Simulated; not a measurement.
WCl₂ and its competing phases

Computed with an electronic-structure code, DFT PBE, scalar-relativistic, plane waves, PAW. Settings: cutoff 420 eV, Γ-centred meshes spaced at most about 0.3 Å⁻¹, and about 0.25 Å⁻¹ or finer for metals (2π included), Gaussian smearing. Spin is collinear in cells that carry moments; the others ran without spin or lost their moments.

The zero of energy is the elements' standard structures at the same level (Cl₂ as a molecule); no fitted shifts are applied.

Temperature and zero-point effects are left out. No dispersion correction is applied, so the spacing and binding between layers, chains or molecules are poorly described (Cmce), and this can change margins and order among such cells. Spin–orbit coupling, which can matter for W, is left out. Another magnetic order may lie lower.

The competitors are the elements and 4 reference phases of this chemical system (from databases or known types: WCl2, WCl4, WCl5, WCl6), relaxed at the same level; other known phases may be missing.

The candidate was reached from: Hg2Pt type (P4/mmm).

```yaml
crystal:
  lattice:
    - [4.49408, 0.00000, 0.00000]
    - [0.00000, 4.49408, 0.00000]
    - [0.00000, 0.00000, 2.90905]
  atoms:
    - { symbol: W, position: [0.00000, 0.00000, 0.00000] }
    - { symbol: Cl, position: [0.50000, 0.00000, 0.50000] }
    - { symbol: Cl, position: [0.00000, 0.50000, 0.50000] }
```

**Question.** Where does it stand against these competitors?

**Answer.** Not the lowest form: another structure of the same formula lies lower. Its formation energy is 0.496 eV/atom. The lowest competing phase at this composition is this:

| phase | space group | source | share of atoms | ΔE_f (eV/atom) |
| --- | --- | --- | --- | --- |
| WCl2 | Cmce (No. 64) | Materials Project | 1.0000 | -0.778 |

The candidate lies 1.27 eV/atom above this phase. The candidate matches no cell in the subsets of the Crystallography Open Database and the Materials Project at hand. The margin is far too high for a likely synthesis. It carries parallel moments up to 1.0 μB.
